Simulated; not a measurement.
ZrP4Si2 as a free-standing sheet: computed properties

ZrP4Si2:
```xyz
7
Lattice="3.6032 0.0000 0.0000 -1.8016 3.1204 0.0000 0.0000 0.0000 45.0000" Properties=species:S:1:pos:R:3 pbc="T T F"
P      0.0000     2.0803    17.7932
Si     1.8016     1.0401    18.7350
P      1.8016     1.0401    20.9401
Zr     0.0000     0.0000    22.5000
P      0.0000     2.0803    24.0599
Si     0.0000     2.0803    26.2650
P      1.8016     1.0401    27.2068
```
Free-standing layer in the xy plane with vacuum along z and no interaction between images.

Method: the unnamed program at the r²SCAN+D4 level (PAW). Lattice and atoms are relaxed at this level; other levels are named.

### Structure

```json
{
 "In-plane lattice": "a = 3.603 Å",
 "distance_between_the_outermost_nuclei": "9.41 Å"
}
```

### Electronic structure

```json
{
  "electronic_character": "metallic",
  "work_function": "5.23 eV",
  "Gap with spin–orbit coupling": "none"
}
```

Space group P-3m1 (MA2Z4 (octahedral core, outer Z over the far inner Z)-type). The layer was typed in or built on a layer type; whether it exists free-standing was not checked. The r²SCAN+D4 relaxation kept the symmetry of its start; whether a distortion lowers the energy is not shown. No spin polarisation was allowed. Spin–orbit coupling is left out wherever it is not named.

Potentials: the later of the program's two PAW sets.
